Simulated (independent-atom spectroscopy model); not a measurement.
k-ratios are calculated against notional pure-element standards by Monte Carlo with 8000 tracks; absorption is included, secondary fluorescence is not, and H to Be give no line.

Question: At 20 keV and take-off angle 40° a compound of density 13.553 g/cm³ gives the k-ratios Al Kα 0.0957, Ir Mα 0.800. It holds only these elements. What is its simplest formula?

Answer: The composition follows by iterating the matrix correction: AlIr, with mass fractions Al 12.3 %, Ir 87.7 %. The matrix corrections, mass fraction over k-ratio, are Al 1.29, Ir 1.10; the escaping fractions of the generated X-rays are Al 0.51, Ir 0.62.

Run: 0.71 s of CPU time on 1 thread of Intel(R) Xeon(R) Processor @ 2.60GHz (shared host), peak memory 0.87 GiB. The time includes the standards where they had not yet been cached.
